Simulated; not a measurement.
EuSi2Rh2:
```
CELL_PARAMETERS angstrom
     -2.04486     2.04486     5.10487
      2.04486    -2.04486     5.10487
      2.04486     2.04486    -5.10487
ATOMIC_POSITIONS crystal
  Eu 0.00000 0.00000 0.00000
  Si 0.62906 0.62906 0.00000
  Si 0.37094 0.37094 0.00000
  Rh 0.75000 0.25000 0.50000
  Rh 0.25000 0.75000 0.50000
```
The run started spin-polarised and ended ferromagnetic.

Relaxed with r²SCAN. Special points in fractions of this cell's reciprocal vectors: Γ (0.000, 0.000, 0.000); X (0.000, 0.000, 0.500); P (0.250, 0.250, 0.250); N (0.000, 0.500, 0.000); M (0.500, 0.500, -0.500); S (0.290, 0.710, -0.290); S0 (-0.290, 0.290, 0.290); R (-0.080, 0.080, 0.500); G (0.500, 0.500, -0.080).

Q: List the band energies nearest the Fermi level at these points for r²SCAN in a plane-wave PAW code.

A: In eV from the Fermi level; about four levels below and three above (degenerate sets whole), none deeper than 8.9 eV; points with the same levels are listed once.

```
k                            below           above
---  -----------------------------  --------------
Γ ↑  -0.34 -0.34 -0.12 -0.07 -0.07  2.90 2.90 3.81
X ↑        -0.37 -0.31 -0.29 -0.17  0.57 0.75 3.14
P ↑        -0.36 -0.30 -0.30 -0.17  0.67 0.67 2.90
N ↑        -0.42 -0.31 -0.26 -0.11  0.30 2.25 2.49
M ↑        -0.33 -0.32 -0.32 -0.07  0.16 0.16 0.45
S ↑        -0.45 -0.44 -0.32 -0.26  0.42 0.81 0.86
R ↑        -0.37 -0.31 -0.26 -0.11  0.57 0.94 3.20
Γ ↓        -1.52 -0.55 -0.55 -0.06  0.70 2.63 2.63
X ↓        -1.99 -1.96 -0.93 -0.93  0.64 0.81 2.89
P ↓        -1.98 -1.98 -0.95 -0.95  0.74 0.74 2.76
N ↓        -2.91 -2.90 -2.22 -1.08  0.69 2.25 2.70
M ↓        -1.51 -0.16 -0.16 -0.06  0.76 2.24 3.82
S ↓        -2.91 -2.72 -2.65 -2.60  0.62 0.74 0.80
R ↓        -2.30 -2.00 -0.81 -0.44  0.64 0.99 3.01
```

Space group I4/mmm. The workflow started from a Materials Project entry (that database holds measured and hypothetical structures alike); the Crystallography Open Database copy checked does not list it. Whether it is the stable phase at ambient conditions was not checked. Symmetry was held in the r²SCAN relaxation; whether a distortion lowers the energy is not shown. Magnetic state: ferromagnetic, the only order run, not a proven ground state. Caveat: open 4f shells can settle in a state that is not the lowest. Other orbital occupations within this spin state were not tried. No Hubbard U is applied. Scalar-relativistic: spin–orbit coupling is off unless named, which matters more the heavier the elements.

Potentials: the later of the program's two PAW sets.
